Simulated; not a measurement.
FrCl in the zincblende structure

Level of theory: DFT, PBEsol, scalar-relativistic, no spin polarisation; plane waves to 600 eV with PAW datasets, 6×6×6 k-mesh, Gaussian smearing of 0.05 eV. The datasets are the program's generated set soft_2.

```xyz
2
Lattice="0.0000 3.9065 3.9065 3.9065 0.0000 3.9065 3.9065 3.9065 0.0000" Properties=species:S:1:pos:R:3 pbc="T T T"
Fr    0.0000    0.0000    0.0000
Cl    1.9532    1.9532    1.9532
```

The structure was built from a prototype; whether the compound forms in it isn't claimed.

Elastic constants come from the stress of slightly strained cells with relaxed atoms, in GPa, Voigt order xx, yy, zz, yz, xz, xy in the Cartesian frame of the vectors above.

```
9.7 9.0 9.0 0.0 0.0 0.0
9.0 9.7 9.0 0.0 0.0 0.0
9.0 9.0 9.7 0.0 0.0 0.0
0.0 0.0 0.0 1.7 0.0 0.0
0.0 0.0 0.0 0.0 1.7 0.0
0.0 0.0 0.0 0.0 0.0 1.7
```

Task: Is the crystal mechanically stable, and what are its polycrystalline moduli?

Result: Stable against homogeneous strain: the smallest eigenvalue of the tensor is 0.7 GPa. Hill averages: K = 9.2 GPa, G = 0.9 GPa, E = 2.7 GPa, ν = 0.45.

The equation of state, an independent route, gives B0 = 9.2 GPa, against 9.2 GPa here.

These numbers lack spin–orbit coupling.

Wall times with 2 atoms in the input, where recorded: PBEsol single point (5 runs), 1.5 to 7.9 s each; PBEsol elastic-constant run, 27 s. They ran on 4 threads (processor not recorded). Launch command: `dft run input.yaml --threads 4 --pin off --max-ram 4096MiB --backend cpu --events-out ev --progress --plain --runs-dir out`. This isn't a like-for-like benchmark. The program was a development build.
